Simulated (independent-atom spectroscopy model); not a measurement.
# Simulated characterisation of Fe

Density 7.87 g/cm³ (nominal value); formula mass 55.9 g/mol; mass fractions Fe 100.0 %.

**Photoelectron survey.** Peak areas are calculated for a homogeneous solid (computed cross sections, dipole angular factors, TPP-2M paths, tabulated binding energies of the elements, no chemical shifts). The TPP-2M gap parameter is set to 0, which shortens the paths if the solid is an insulator. At this photon energy non-dipole terms are ignored and TPP-2M is extrapolated. Listed are full shells bound by more than 14 eV, with kinetic energy above 150 eV and area above 1 % of the strongest (a doublet is listed only if both partners pass the cuts on binding and kinetic energy, and then whole if its stronger partner passes 1 %); Auger lines and the 2s levels of N, O and F are left out, and shallow levels are bands in real solids.

Conditions: photon energy 2984.3 eV, 60° between source and analyser.

```tsv
binding energy (eV)	assignment	relative intensity
52.7	Fe 3p	21.5
91.3	Fe 3s	16.2
706.8	Fe 2p3/2	100.0
719.9	Fe 2p1/2	52.3
844.6	Fe 2s	86.5
```

**Electron mean free paths.** Computed with TPP-2M (inelastic) and free-atom Dirac partial waves (elastic, transport); the effective attenuation length for overlayers is L = λ(1 − 0.738 ω) with albedo ω = λ/(λ + λ_tr). The TPP-2M gap parameter is set to 0, which shortens the paths if the solid is an insulator. Both formulas are extrapolated above 2 keV.

TPP-2M valence count per formula unit: 8; free-electron plasmon energy 30.6 eV.

```csv
energy (eV),inelastic λ (nm),elastic (nm),transport (nm),albedo,attenuation length (nm)
100,0.453,0.249,0.494,0.478,0.293
136,0.492,0.269,0.569,0.464,0.324
300,0.721,0.356,0.960,0.429,0.493
700,1.26,0.557,2.50,0.336,0.950
2000,2.79,1.01,10.6,0.209,2.36
2340,3.16,1.12,13.4,0.192,2.72
5000,5.86,1.83,42.7,0.121,5.34
8000,8.67,2.57,91.2,0.087,8.11
```

**Electron mean free paths.** Calculated: TPP-2M for λ, Dirac partial waves of free atoms for elastic scattering, and the effective attenuation length L = λ(1 − 0.738 ω), ω being the single-scattering albedo. The TPP-2M gap parameter is set to 0, which shortens the paths if the solid is an insulator. Both formulas are extrapolated above 2 keV.

TPP-2M valence count per formula unit: 8; free-electron plasmon energy 30.6 eV.

| energy (eV) | inelastic λ (nm) | elastic (nm) | transport (nm) | albedo | attenuation length (nm) |
| --- | --- | --- | --- | --- | --- |
| 160 | 0.523 | 0.280 | 0.613 | 0.460 | 0.345 |
| 700 | 1.26 | 0.557 | 2.50 | 0.336 | 0.950 |
| 1000 | 1.64 | 0.677 | 3.98 | 0.292 | 1.29 |
| 2000 | 2.79 | 1.01 | 10.6 | 0.209 | 2.36 |
| 3000 | 3.86 | 1.30 | 19.3 | 0.166 | 3.39 |
| 5000 | 5.86 | 1.83 | 42.7 | 0.121 | 5.34 |
| 6030 | 6.85 | 2.10 | 57.7 | 0.106 | 6.31 |
| 8000 | 8.67 | 2.57 | 91.2 | 0.087 | 8.11 |

**X-ray optical constants.** With n = 1 − δ + iβ, δ and β are computed by summing Henke factors over the formula unit; they are rough near edges. The attenuation length counts photoabsorption alone, and no critical angle is given where β exceeds 0.3 δ.

```tsv
hν (eV)	δ	β	attenuation length (μm)	critical angle (°)
54.1	-6.436e-02	1.111e-01	0.0164	–
142	3.361e-02	2.307e-02	0.0301	–
164	2.757e-02	1.684e-02	0.0357	–
524.9	3.214e-03	6.056e-04	0.310	4.59
1740	5.009e-04	1.029e-04	0.551	1.81
2293.2	2.891e-04	3.785e-05	1.14	1.38
7210	2.494e-05	4.254e-06	3.22	0.405
8047.8	2.245e-05	2.899e-06	4.23	0.384
9251.7	1.758e-05	1.760e-06	6.06	0.340
22162.9	3.132e-06	6.465e-08	68.9	0.143
```

The total electron density is 2.21 per Å³.

**Photoelectron survey.** Simulated without chemical shifts from Dirac-Slater cross sections, dipole angular factors and TPP-2M paths; analyser transmission is flat. The TPP-2M gap parameter is set to 0, which shortens the paths if the solid is an insulator. Listed are full shells bound by more than 14 eV, with kinetic energy above 150 eV and area above 1 % of the strongest (a doublet is listed only if both partners pass the cuts on binding and kinetic energy, and then whole if its stronger partner passes 1 %); Auger lines and the 2s levels of N, O and F are left out, and shallow levels are bands in real solids.

Conditions: photon energy 1253.6 eV, 60° between source and analyser.

| binding energy (eV) | assignment | relative intensity |
| --- | --- | --- |
| 52.7 | Fe 3p | 27.1 |
| 91.3 | Fe 3s | 11.1 |
| 706.8 | Fe 2p3/2 | 100.0 |
| 719.9 | Fe 2p1/2 | 50.7 |
| 844.6 | Fe 2s | 31.2 |
